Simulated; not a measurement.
Li₂S (anti-fluorite), relaxed with PBE (plane waves, PAW): a = 5.706 Å, b = 5.706 Å, c = 5.706 Å, α = 90.00°, β = 90.00°, γ = 90.00°.

- gap (eV): 3.39
- B₀ by P(V) fit (GPa): 40.7

**Question.** The same phase is relaxed and computed with HSE06 in the same code. What are the cell and these values now?

**Answer.** a = b = c = 5.6726 Å, α = β = γ = 90.00°.

gap (eV): 4.33
B₀ by P(V) fit (GPa): 43.0

All cells were relaxed under the symmetry of their starts (and spin orders); stability against distortions was not tested throughout.

Potentials: the later of the program's two PAW sets.

The program is a plane-wave DFT code.
